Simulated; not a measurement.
LaN:
```yaml
crystal:
  lattice:
    - [0.00000, 2.77329, 2.77329]
    - [2.77329, 0.00000, 2.77329]
    - [2.77329, 2.77329, 0.00000]
  atoms:
    - { symbol: N, position: [0.25000, 0.25000, 0.25000] }
    - { symbol: La, position: [0.00000, 0.00000, 0.00000] }
```

Plane-wave PAW PBEsol gives a gap of 1.07 eV without spin–orbit coupling, maximum at X, minimum at Γ.

Problem. What happens when spin–orbit coupling is switched on?

Solution. The gap shrinks by 0.10 eV, to 0.97 eV; maximum at X, minimum at Γ.

Problem. Give the electron effective mass with spin–orbit coupling.

Solution. 0.39 mₑ (isotropic).

Problem. Give the hole effective mass with spin–orbit coupling.

Solution. 0.69, 1.00, 1.00 mₑ (principal values).

Space group F-43m (zinc blende). The start of the workflow was typed in or built on a structure type; neither database checked (COD, Materials Project) lists it. COD files the formula under space group No. 225, so this cell is another polymorph or a model. Its standing as an ambient phase is unchecked. The cell was relaxed with PBEsol under the symmetry of its start; phonons on a q-mesh show no instability.

Potentials: the earlier of the program's two PAW sets. The files were generated under PBE; for other functionals the program regenerates the frozen cores, and for LDA and PBEsol the local potential too.
